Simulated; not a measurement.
Each is relaxed and computed with PBEsol in a plane-wave PAW code. Which is the only metal?
A. B4C, R-3m (B on 18h, B on 18h, C on 6c, C on 3b)
B. CaTiO3, Pnma (Ca on 4c, Ti on 4b, O on 4c, O on 8d)
C. TiB2, MoSi2 or CaC2 type
D. B2O3, P3_121 (B on 6c, O on 6c, O on 3a)

C, TiB2, MoSi2 or CaC2 type. TiB2: metal; B2O3: gap 6.37 eV (indirect); CaTiO3: gap 2.43 eV (direct); B4C: gap 1.46 eV (indirect). This B4C cell has B12 icosahedra joined by C–C–C chains, a hypothetical ordering; real boron carbide has mostly C–B–C chains and carbon within the icosahedra, so its gap differs. Constructed cells (a structure type filled with these elements, in neither database checked): TiB2, MoSi2 or CaC2 type. Not the usual ambient phase: TiB2, MoSi2 or CaC2 type. Standing as an ambient phase not checked: B2O3, P3_121 (B on 6c, O on 6c, O on 3a); CaTiO3, Pnma (Ca on 4c, Ti on 4b, O on 4c, O on 8d). All cells were relaxed under the symmetry of their starts (and spin orders); stability against distortions was not tested throughout. Rows with no word on spin ran without spin polarisation.

Potentials: the earlier of the program's two PAW sets. The files were generated under PBE; for other functionals the program regenerates the frozen cores, and for LDA and PBEsol the local potential too.
